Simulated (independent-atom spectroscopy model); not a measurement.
Calculated: angle-resolved photoelectron peak ratio of a uniform film on a substrate, with effective attenuation lengths from TPP-2M inelastic mean free paths (nominal band gaps) corrected for elastic scattering by the single-scattering albedo, Dirac-Hartree-Slater cross sections, magic-angle geometry in the dipole approximation. Angles are from the surface normal. Film Ag (9.78 g/cm³) on SrTiO₃ (5.12 g/cm³), photon energy 1486.7 eV, peaks Ag 3d5/2 (film) and O 1s (substrate).

Attenuation lengths: 1.30 nm for the film peak in the film, 1.14 nm for the substrate peak in the film and 1.58 nm in the substrate.

**Question.** The model is R = R∞·[1 − exp(−d/(L_f cos θ))]/exp(−d/(L_s cos θ)), with L_f and L_s the lengths of the film and substrate peaks in the film, and R∞ = 3.205 the ratio of the two bulk signals. How thick is the film?

```tsv
emission angle (°)	film/substrate ratio
0	13.0
10	13.5
20	14.9
30	17.9
40	24.0
45	29.5
50	38.4
55	54.0
```

**Answer.** d = 1.9 nm. At normal emission 1 − exp(−d/L_f) = 0.768 and exp(−d/L_s) = 0.189, which gives R ≈ 13.0.
